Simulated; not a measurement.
**PaBi (CsCl-type structure)**

The computed numbers are results of PBE+U (U_eff = 3 eV on Pa 5f), scalar-relativistic (collinear spin) in a plane-wave PAW code at 420 eV, Γ-centred 8×8×8 mesh, 0.05 eV Gaussian smearing; PAW files: the program's generated set soft_2.

```xyz
2
Lattice="3.9046 0.0000 0.0000 0.0000 3.9046 0.0000 0.0000 0.0000 3.9046" Properties=species:S:1:pos:R:3 pbc="T T T"
Pa    0.0000    0.0000    0.0000
Bi    1.9523    1.9523    1.9523
```

This is a trial structure: such lanthanide and actinide compounds mostly take the rock-salt structure.

Magnetic state: ferromagnetic, site spin moments Pa 1.19 μB.

The cell is relaxed to zero pressure at this level.

The cell has space group Pm-3m (read at 0.01 Å). In it the stress is 0.00, 0.00, 0.00, 0.09, 0.09, -0.09 GPa, so the shape isn't fully relaxed, and the largest force component 0.000 eV/Å. Each change below starts from this cell, without further relaxation. Stress is in GPa, positive in compression, in the order xx, yy, zz, yz, xz, xy; energies are counted from the cell above and are free energies with the smearing's entropy, which match forces and stress in a metal.

Problem. What happens when atom 1 (Pa) is moved by 0.20 Å along z?

Solution. The energy changes by 77.5 meV per cell, and the force on it along the shift is -0.758 eV/Å (−F/u = 3.79 eV/Å²). Stress: 1.28, 1.28, -0.01, 0.11, 0.11, -0.09. Spin moments: Pa 1.16 μB.
```
atom  Fx (eV/Å)      Fy      Fz
 Pa1     -0.001  -0.001  -0.758
 Bi2      0.001   0.001   0.758
```
In a harmonic crystal the energy would rise by −½F·u = ½ × 3.79 × 0.20² eV = 75.8 meV, which matches.

Problem. What stress follows from an engineering strain of -2 % in zz, atoms carried along?

Solution. 1.22, 1.22, 2.17, 0.13, 0.13, -0.15 GPa; the energy changes by 7.9 meV per cell. Spin moments: Pa 1.17 μB.
The change of the stress over the strain gives a clamped-atom stiffness of about 109 GPa for this component, a secant value that lies under the elastic constant in tension and over it in compression, by several per cent for each per cent of strain.
In a harmonic crystal the energy would rise by V(½Cε² − σ₀ε), with σ₀ the stress of the unstrained cell, = 8.0 meV, which matches.

Problem. All atoms and the cell are disturbed at random:
```xyz
2
Lattice="3.8520 0.0556 0.0094 0.0556 3.9488 0.0471 0.0094 0.0471 3.9189" Properties=species:S:1:pos:R:3 pbc="T T T"
Pa    0.0413   -0.0339    0.0318
Bi    1.9172    2.0596    1.9559
```
Give the energy change, the stress and the forces.

Solution. 48.2 meV per cell; stress 1.02, -0.28, 0.43, -1.03, 0.41, -1.32 GPa. Spin moments: Pa 1.14 μB.
```tsv
atom	Fx (eV/Å)	Fy	Fz
Pa1	-0.358	0.382	-0.304
Bi2	0.358	-0.382	0.304
```

Open d and f shells can converge to several self-consistent states; this is the one that the run reached. Scalar-relativistic only: spin–orbit splittings of the heavy atoms' levels are missing. The order of the orbitals lowers the symmetry, along an axis that is one of several equivalent ones. Site moments are of spin, integrated over atomic spheres. A U this large suits insulating oxides and halides; in metallic or weakly ionic compounds it tends to overlocalise the f shell and to swell the cell, often by several per cent. Moments, order and f weight that it makes in a metal aren't predictions. The moments were started parallel, and the real magnetic order may be another.

Time and hardware: 4 timed runs behind this (inputs of 2 atoms) took 33 s to 2.2 min of wall time each, on 2 threads (processor not recorded). The program was a development build.
